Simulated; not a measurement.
HfS3:
```yaml
crystal:
  lattice:
    - [5.15411, 0.00000, 0.00000]
    - [0.00000, 3.61890, 0.00000]
    - [-0.93595, 0.00000, 9.85144]
  atoms:
    - { symbol: Hf, position: [0.27548, 0.75000, 0.64050] }
    - { symbol: Hf, position: [0.72452, 0.25000, 0.35950] }
    - { symbol: S, position: [0.89944, 0.75000, 0.20148] }
    - { symbol: S, position: [0.10056, 0.25000, 0.79852] }
    - { symbol: S, position: [0.24129, 0.25000, 0.45155] }
    - { symbol: S, position: [0.75871, 0.75000, 0.54845] }
    - { symbol: S, position: [0.50726, 0.25000, 0.79907] }
    - { symbol: S, position: [0.49274, 0.75000, 0.20093] }
```

Relaxed with PBE. Special points in fractions of this cell's reciprocal vectors: Γ (0.000, 0.000, 0.000); Z (0.000, 0.500, 0.000); D (0.000, 0.500, 0.500); B (0.000, 0.000, 0.500); A (-0.500, 0.000, 0.500); E (-0.500, 0.500, 0.500); C2 (-0.500, 0.500, 0.000); Y2 (-0.500, 0.000, 0.000).

### Question
List the band energies nearest the valence-band maximum at these points for PBE (plane waves, PAW).

### Answer
In eV from the valence-band maximum; about four levels below and three above (degenerate sets whole), none deeper than 8.9 eV; points with the same levels are listed once.

```
k                     below                above
--  -----------------------  -------------------
Γ    -0.39 -0.27 -0.13 0.00       1.21 1.82 3.74
Z   -1.83 -1.83 -0.77 -0.77  3.66 3.66 4.06 4.06
D   -1.86 -1.86 -0.76 -0.76  3.67 3.67 4.07 4.07
B   -0.31 -0.28 -0.15 -0.04       1.12 1.94 3.73
A   -0.80 -0.65 -0.21 -0.21       1.48 1.56 1.88
E   -1.53 -1.53 -1.03 -1.03  1.76 1.76 3.61 3.61
C2  -1.56 -1.56 -0.99 -0.99  1.76 1.76 3.58 3.58
Y2  -0.60 -0.46 -0.20 -0.20       1.51 1.58 1.86
```

Space group P2_1/m. The first step of the workflow began from a Materials Project structure, measured or hypothetical; the Crystallography Open Database copy checked does not list it. Whether it is the stable phase at ambient conditions was not checked. Symmetry was held in the PBE relaxation; whether a distortion lowers the energy is not shown. The run is not spin-polarised. A crystal of weakly bound layers computed without a dispersion correction: the cell and the soft elastic constants depend strongly on that. Spin–orbit coupling is left out wherever it is not named.

Potentials: the earlier of the program's two PAW sets.
